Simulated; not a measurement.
**LiZnBrF4, settings compared**

Launch command:

```bash
dft run input.yaml --threads 1 --pin off --max-ram 2560MiB --backend cpu --events-out ev --progress --plain --runs-dir out
```

The input file (plane waves):

```yaml
crystal:
  lattice:
    - [0.0, 5.231087, 0.0]
    - [5.231087, 0.0, 0.0]
    - [2.615544, 2.615544, -4.063255]
  atoms:
    - { symbol: Br, position: [0.75, 0.25, 0.5] }
    - { symbol: Li, position: [0.5, 0.5, 0.0] }
    - { symbol: F, position: [0.412, 0.9223, 0.7304] }
    - { symbol: F, position: [0.0777, 0.1424, 0.2696] }
    - { symbol: F, position: [0.8576, 0.3473, 0.7304] }
    - { symbol: F, position: [0.6527, 0.588, 0.2696] }
    - { symbol: Zn, position: [0.0, 0.0, 0.0] }
  symmetry: { tolerance: 0.0003 }
kpoints:
  mp_grid: { grid: [5, 5, 5], shift: [0, 0, 0] }
magnetization:
  spin_polarized: false
scf:
  occupations: { method: cold, width: 0.0818 }
hamiltonian:
  pseudopotentials: { kind: paw }
  xc: pbe
basis:
  ecutwfc: 420
output:
  forces: true
  stress: true
  eigenvalues: true
```

Origin of the cell: a known structure type with other elements, at an estimated volume, so it need not be a known compound.

Output of this run (shortened):

```
SCF iter   1: F=—  HF=-9532.517240 eV  Δρ=8.98e-3  dr2=3.64e-2  defer=5
SCF iter   2: F=—  HF=-9532.515835 eV  S|Δr|=    0.00e0  Δρ=2.41e-3  dr2=7.20e-3  defer=36
SCF iter   3: F=—  HF=-9532.515927 eV  S|Δr|=    0.00e0  Δρ=1.81e-3  dr2=5.10e-3  defer=36
SCF iter   4: F=—  HF=-9532.515728 eV  S|Δr|=    0.00e0  Δρ=1.61e-3  dr2=2.41e-3  defer=36
SCF iter   5: F=—  HF=-9532.514899 eV  S|Δr|=    0.00e0  Δρ=8.11e-4  dr2=6.69e-4  defer=36
SCF iter   6: F=—  HF=-9532.514776 eV  S|Δr|=    0.00e0  Δρ=2.87e-4  dr2=9.31e-5  defer=36
SCF iter   7: F=—  HF=-9532.514782 eV  S|Δr|=    0.00e0  Δρ=6.15e-5  dr2=4.71e-6  defer=36
SCF iter   8: F=—  HF=-9532.514783 eV  S|Δr|=    0.00e0  Δρ=1.72e-5  dr2=4.44e-7  defer=36
SCF iter   9: F=-9532.514782 eV  HF=-9532.514782 eV  S|Δr|=    0.00e0  Δρ=3.65e-6  dr2=2.62e-8
SCF 1 converged in 9 iterations: F = -9532.514782 eV  dr2 = 2.62e-8
SCF converged after 9 iterations
Stability not checked: this state was not tested for a lower state beside it, because cold or Methfessel-Paxton smearing, or corrected tetrahedra, fill the levels in a way that the test cannot read (fill_not_monotonic; […]
Free energy (F): -9532.514782 eV
Harris-Foulkes:  -9532.514782 eV  (|F-HF|=7.65e-9)
Internal energy: -9532.514685 eV  (E = F + TS)
E sigma→0 (E₀):  -9532.514750 eV
Entropy (-TS):   -0.000098 eV (-0.014 meV/atom)
Fermi energy:    4.693893 eV
--- Per-component energies (eV) ---
  E_band       = -340.405023
  E_kinetic    = 1122.607391
  E_local      = -5356.549910  (includes V_loc(G=0)·N_el)
  E_nonlocal   = 953.034856
  E_hartree    = 2105.606465
  E_xc         = -729.592262
  E_vxc        = -576.221786  (∫ρ·V_xc dr)
  E_paw        = -4903.475653  (= ΣΔE_a)
  E_vpaw       = -694.499113  (= ΣTr[D̂ρ^β])
  E_aug_tail   = 0.007808  (compensation charges beyond the density's cutoff)
  E_ewald      = -2724.153381
  E_smearing   = -0.000098  (= −TS)
  Σ components = -9532.514782   (vs F -9532.514782, Δ=0.00e0)
--- Forces (eV/Å), atoms counted from 1 ---
  atom   1  Br     0.000000     0.000000    -0.000000
  atom   2  Li     0.000000     0.000000    -0.000000
  atom   3  F     -4.686508    -4.555936    -2.860376
  atom   4  F     -4.555936     4.686508     2.860376
  atom   5  F      4.686509     4.555936    -2.860375
  atom   6  F      4.555936    -4.686509     2.860376
  atom   7  Zn    -0.000000     0.000000     0.000000
  max |Σ_I F_I| component: 1.76e-15 eV/Å
--- Stress (GPa, compression-positive) ---
       28.479407       0.000004       0.000001
       -0.000004      28.479407       0.000001
        0.000001       0.000001      14.160967
  P = ⅓ Tr σ = 23.7066 GPa (237.066 kbar)
```

The same input was run again with these changes:

1. `basis.ecutrho_ratio` default → 9; `scf.occupations.method` cold → fermi_dirac; `scf.occupations.width` 0.0818 → 0.05
2. `hamiltonian.pseudopotentials` { kind: paw } → { kind: paw, source: jth }
3. `accuracy` default → high; `scf.occupations.width` 0.0818 → default; `scf.occupations.method` cold → tetrahedron
4. `hamiltonian.hubbard` default → { sites: [{ species: Li, l: p, u_eff: 40.0 }] }; `scf.max_iter` default → 100

| run | end | SCF iterations | P (GPa) | max force component (eV/Å) | moment (μB) | ΔE(σ→0) (meV/atom) |
| --- | --- | --- | --- | --- | --- | --- |
| base | converged | 9 | 23.71 | 4.687 | – | 0 |
| 1 | converged | 8 | 23.73 | 4.682 | – | -0.49 |
| 2 | converged | 11 | 23.78 | 4.709 | – | – |
| 3 | converged | 10 | 23.72 | 4.691 | – | -0.65 |
| 4 | converged | 17 | 31.93 | 5.114 | – | – |

Energies are compared only where functional, datasets, charge and starting cell are the same.

Not properties of the system: run 4 (an enormous U).

Caveats of the base run: no spin, though holes on the anions or broken bonds may carry moments; the k mesh is coarse if the cell is a metal.

Run 2: the cutoff lies below the datasets' advice.
Run 3: forces and stress under tetrahedra may miss the slope of the energy.

The base run took 7.4 s on 1 thread of AMD EPYC 7R43 64-Core Processor (Zen 3), with other jobs on the host, peak memory 0.42 GiB, from the program's own first density.
